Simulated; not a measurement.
CoS2:
```cif
data_Co4S8
_chemical_formula_sum 'Co4 S8'
_space_group_name_H-M_alt 'P 1'
_space_group_IT_number 1
_cell_length_a 5.39578
_cell_length_b 5.39578
_cell_length_c 5.39578
_cell_angle_alpha 90.000
_cell_angle_beta 90.000
_cell_angle_gamma 90.000
loop_
_space_group_symop_operation_xyz
  'x, y, z'
loop_
_atom_site_label
_atom_site_type_symbol
_atom_site_fract_x
_atom_site_fract_y
_atom_site_fract_z
_atom_site_occupancy
Co1 Co 0.00000 0.00000 0.00000 1
Co2 Co 0.50000 0.00000 0.50000 1
Co3 Co 0.50000 0.50000 0.00000 1
Co4 Co 0.00000 0.50000 0.50000 1
S1 S 0.38242 0.38242 0.38242 1
S2 S 0.11758 0.61758 0.88242 1
S3 S 0.88242 0.11758 0.61758 1
S4 S 0.61758 0.88242 0.11758 1
S5 S 0.61758 0.61758 0.61758 1
S6 S 0.88242 0.38242 0.11758 1
S7 S 0.11758 0.88242 0.38242 1
S8 S 0.38242 0.11758 0.88242 1
```
Starting moments (μB, in the order of the atoms Co Co Co Co S S S S S S S S): 0.7 0.7 0.7 0.7 0.1 0.1 0.1 0.1 0.1 0.1 0.1 0.1.

Relaxed with PBEsol.

Task: Tabulate the valence density and the electron localisation function along the shortest Co–S contact (2.25 Å), DFT-PBEsol with PAW potentials.

Result: 

| distance from Co (Å) | density (e/Å³) | ELF |
|---|---|---|
| 0.23 | 34.67 | 0.96 |
| 0.34 | 19.44 | 0.89 |
| 0.45 | 9.43 | 0.69 |
| 0.56 | 4.32 | 0.42 |
| 0.68 | 2.04 | 0.22 |
| 0.79 | 1.08 | 0.14 |
| 0.90 | 0.69 | 0.14 |
| 1.01 | 0.59 | 0.24 |
| 1.13 | 0.62 | 0.50 |
| 1.24 | 0.72 | 0.76 |
| 1.35 | 0.88 | 0.87 |
| 1.46 | 1.07 | 0.91 |
| 1.58 | 1.23 | 0.90 |
| 1.69 | 1.28 | 0.85 |
| 1.80 | 1.16 | 0.68 |
| 1.91 | 0.85 | 0.36 |
| 2.03 | 0.46 | 0.08 |

The density is the valence pseudo-density with augmentation charge, so density and ELF within about 1 Å of a nucleus are not all-electron values.

Space group Pa-3. The workflow started from an entry of the Crystallography Open Database (COD, 295 K). Whether it is the stable phase at ambient conditions was not checked. The cell was relaxed with PBEsol under the symmetry of its start; its stability against distortions is not shown here. Spin order of the final state: ferromagnetic, chosen from 2 collinear starts compared on coarse meshes (ties went to the first, and starts can fall back to one state), not a proven ground state. No Hubbard U is applied.

Potentials: the later of the program's two PAW sets.
